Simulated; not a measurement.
A distorted cell of MoP (WC type, space group P-6m2):

```
MoP
1.0
    6.48160     0.00000     0.00000
   -1.62040     2.80662     0.00000
    0.00000     0.00000     3.19537
Mo P
2 2
Cartesian
  6.48682   0.00301   0.00000
  1.61519   2.80361   0.00000
  1.49050   0.86054   1.59769
  4.99111   1.01054   1.59769
```

All values below come from PBE (plane waves to 420 eV, PAW, scalar-relativistic). k mesh 8×16×15 (Γ-centred), Fermi-Dirac smearing 0.05 eV. Compression counts positive. With partly filled bands, energies and forces of such displacements shift with the k mesh and the smearing. MoP is run without spin polarisation. MoP was relaxed with its symmetry unable to fall.

Question: Predict the force on every atom, in eV/Å.

Answer: 
```
atom      Fx      Fy     Fz
----  ------  ------  -----
Mo1   -0.582  -0.336  0.000
Mo2    0.157   0.090  0.000
P3     2.950   1.703  0.000
P4    -2.525  -1.458  0.000
```

Question: What is the stress tensor (GPa)?

Answer: 
```
    2.1      0.1      0.0
    0.1      2.0      0.0
    0.0      0.0      3.2
```
The pressure, a third of the trace, is 2.5 GPa.

(A displaced cell: forces are minus the slopes of the energy, force constants its curvatures, and phonons follow from these.)
